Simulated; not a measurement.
According to LDA in a plane-wave PAW code, AlCl3 in the monoclinic phase (C2/m; Al on 4g, Cl on 4i, Cl on 8j) relaxes to a = 5.845 Å, b = 10.116 Å, c = 5.988 Å, β = 108.4°. Al has 6 nearest neighbours from 2.30 Å (octahedral); Cl on 4i has 2 nearest neighbours from 2.30 Å (bent); Cl on 8j has 2 nearest neighbours from 2.30 Å (bent). Its formation energy from the elements is -1.56 eV/atom, with no fitted shifts.

It is gapped at this level: 4.91 eV (indirect). The electron mass is 0.66, 0.84, 1.3 mₑ (principal values). The hole mass is 0.87, 1.4, 2.7 mₑ (principal values).

An equation-of-state fit gives a bulk modulus of 18.4 GPa. The elastic constants imply a Debye temperature near 270 K. Born charges are Al +2.85, Cl -0.95 e. The phonon dispersion is stable (no imaginary branch). Without the LO–TO term the highest mode at Γ lies at 453 cm⁻¹.

The first step of the workflow began from a Materials Project structure, measured or hypothetical; the Crystallography Open Database files this formula in space group No. 12, but the cells were not matched. Its standing as an ambient phase is unchecked. Symmetry was held in the LDA relaxation. A crystal of weakly bound layers computed without a dispersion correction: the cell and the soft elastic constants depend strongly on that. The references are the lowest solids computed at this level, not always the standard phases (solids in place of the gases).

Potentials: the later of the program's two PAW sets.
